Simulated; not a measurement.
# Settings compared: CaSi$_{2}$Ir$_{2}$

The command:

```bash
dft run input.yaml --threads 1 --pin off --max-ram 2560MiB --backend cpu --events-out ev --progress --plain --runs-dir out
```

Input:

```yaml
crystal:
  lattice:
    - [0.0, 5.013987, 3.183235]
    - [0.0, -5.013987, 3.183235]
    - [5.810202, 0.0, -3.183235]
  atoms:
    - { symbol: Si, position: [0.3202, 0.6798, 0.0] }
    - { symbol: Si, position: [0.6798, 0.3202, 0.0] }
    - { symbol: Si, position: [0.4298, 0.5702, 0.5] }
    - { symbol: Si, position: [0.0702, 0.9298, 0.5] }
    - { symbol: Ir, position: [0.371, 0.371, 0.742] }
    - { symbol: Ir, position: [0.629, 0.629, 0.258] }
    - { symbol: Ir, position: [0.379, 0.879, 0.758] }
    - { symbol: Ir, position: [0.121, 0.621, 0.242] }
    - { symbol: Ca, position: [0.0, 0.0, 0.0] }
    - { symbol: Ca, position: [0.75, 0.25, 0.5] }
  symmetry: { tolerance: 0.0003 }
kpoints:
  mp_grid: { grid: [4, 4, 4], shift: [0, 0, 0] }
magnetization:
  spin_polarized: false
scf:
  occupations: { method: cold, width: 0.0366 }
hamiltonian:
  pseudopotentials: { kind: paw }
  xc: lda
basis:
  ecutwfc: 420
output:
  forces: true
  stress: true
  eigenvalues: true
```

Origin of the cell: a known structure type with other elements, at an estimated volume, so it need not be a known compound.

Output of this run (shortened):

```
SCF iter   1: F=—  HF=-52641.268276 eV  Δρ=6.59e-3  dr2=4.88e-2  defer=12
SCF iter   2: F=—  HF=-52641.261991 eV  S|Δr|=    0.00e0  Δρ=3.16e-3  dr2=8.80e-3  defer=85
SCF iter   3: F=—  HF=-52641.260346 eV  S|Δr|=    0.00e0  Δρ=7.95e-4  dr2=8.29e-4  defer=67
SCF iter   4: F=—  HF=-52641.260215 eV  S|Δr|=    0.00e0  Δρ=1.24e-4  dr2=2.87e-5  defer=67
SCF iter   5: F=—  HF=-52641.260269 eV  S|Δr|=    0.00e0  Δρ=2.24e-5  dr2=1.22e-6  defer=67
SCF iter   6: F=-52641.260269 eV  HF=-52641.260269 eV  S|Δr|=    0.00e0  Δρ=6.32e-6  dr2=8.17e-8
SCF 1 converged in 6 iterations: F = -52641.260269 eV  dr2 = 8.17e-8
SCF converged after 6 iterations
Stability not checked: this state was not tested for a lower state beside it, because cold or Methfessel-Paxton smearing, or corrected tetrahedra, fill the levels in a way that the test cannot read (fill_not_monotonic; […]
Free energy (F): -52641.260269 eV
Harris-Foulkes:  -52641.260269 eV  (|F-HF|=4.09e-8)
Internal energy: -52641.260075 eV  (E = F + TS)
E sigma→0 (E₀):  -52641.260204 eV
Entropy (-TS):   -0.000194 eV (-0.019 meV/atom)
Fermi energy:    13.023285 eV
--- Per-component energies (eV) ---
  E_band       = -1267.173539
  E_kinetic    = 3233.746462
  E_local      = -9929.496015  (includes V_loc(G=0)·N_el)
  E_nonlocal   = 563.489902
  E_hartree    = 3852.751718
  E_xc         = -1564.689142
  E_vxc        = -1739.986406  (∫ρ·V_xc dr)
  E_paw        = -39392.884048  (= ΣΔE_a)
  E_vpaw       = -1100.453546  (= ΣTr[D̂ρ^β])
  E_aug_tail   = 0.000199  (compensation charges beyond the density's cutoff)
  E_ewald      = -9406.729214
  E_core_change = 2.550063  (= ΣΔE_core)
  E_smearing   = -0.000194  (= −TS)
  Σ components = -52641.260269   (vs F -52641.260269, Δ=0.00e0)
--- Forces (eV/Å), atoms counted from 1 ---
[… 5 lines left out …]
  atom   6  Ir    -1.007189     0.000000     0.000000
  atom   7  Ir    -1.007189    -0.000000     0.000000
  atom   8  Ir     1.007189    -0.000000    -0.000000
  atom   9  Ca     0.000000    -0.000000    -0.000000
  atom  10  Ca    -0.000000     0.000000     0.000000
  max |Σ_I F_I| component: 1.73e-18 eV/Å
--- Stress (GPa, compression-positive) ---
        7.493088       0.000000      -0.000000
        0.000000      -2.875943       0.000000
       -0.000000       0.000000      -0.354619
  P = ⅓ Tr σ = 1.4208 GPa (14.208 kbar)
```

The same input was run again with these changes:

1. `kpoints.mp_grid.grid` [4, 4, 4] → [5, 5, 5]; `scf.occupations.width` 0.0366 → default; `scf.occupations.method` cold → tetrahedron
2. `scf.occupations.method` cold → methfessel_paxton; `scf.occupations.width` 0.0366 → 0.001
3. `basis.ecutwfc` 420 → "44.1 Ry"; `kpoints.mp_grid.grid` [4, 4, 4] → [3, 3, 3]
4. `crystal.atoms[0].symbol` Si → Xx; `scf.max_iter` default → 80

| run | end | SCF iterations | P (GPa) | max force component (eV/Å) | moment (μB) | ΔE(σ→0) (meV/atom) |
| --- | --- | --- | --- | --- | --- | --- |
| base | converged | 6 | 1.42 | 1.007 | – | 0 |
| 1 | converged | 7 | 1.52 | 1.017 | – | 1.89 |
| 2 | converged | 8 | 1.43 | 0.995 | – | 0.09 |
| 3 | converged | 7 | 1.47 | 1.072 | – | 5.76 |
| 4 | input refused | 0 | – | – | – | – |

Energies are compared only where functional, datasets, charge and starting cell are the same.

Not properties of the system: run 3 (too coarse or loose: `kpoints.mp_grid.grid` = [3, 3, 3]).

Caveats of the base run: no moments, though an odd count or open d shells may carry them; no spin-orbit coupling, though heavy elements are present; the k mesh is coarse if the cell is a metal.

Run 1: forces and stress under tetrahedra may miss the slope of the energy.

Time of the base run: 8 s on 1 thread of Intel(R) Xeon(R) Platinum 8375C CPU @ 2.90GHz (Ice Lake) (shared host), peak memory 0.55 GiB, from the program's own first density.
